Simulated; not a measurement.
SrTe:
```
CELL_PARAMETERS angstrom
      0.00000     3.35301     3.35301
      3.35301     0.00000     3.35301
      3.35301     3.35301     0.00000
ATOMIC_POSITIONS crystal
  Sr 0.00000 0.00000 0.00000
  Te 0.50000 0.50000 0.50000
```

Cartesian axes are those of the cell as given.

**Question.** Give the high-frequency dielectric tensor and the Born effective charge tensors of the independent atoms from DFPT, r²SCAN (plane waves, PAW).

**Answer.** 
ε∞:
```
5.31  0.00  0.00
0.00  5.31  0.00
0.00  0.00  5.31
```
Z* of atom 1 (Sr), rows: field, columns: displacement, in e:
```
2.37  0.00  0.00
0.00  2.37  0.00
0.00  0.00  2.37
```
Z* of atom 2 (Te), rows: field, columns: displacement, in e:
```
-2.37   0.00   0.00
 0.00  -2.37   0.00
 0.00   0.00  -2.37
```

Static charges for comparison (Bader): Sr1 +1.50, Te2 -1.50 e. Born charges measure polarisation by displacement and can exceed these by far.

Space group Fm-3m (rock salt). Symmetry was held in the r²SCAN relaxation. Spin–orbit coupling is left out wherever it is not named.

Potentials: the later of the program's two PAW sets.
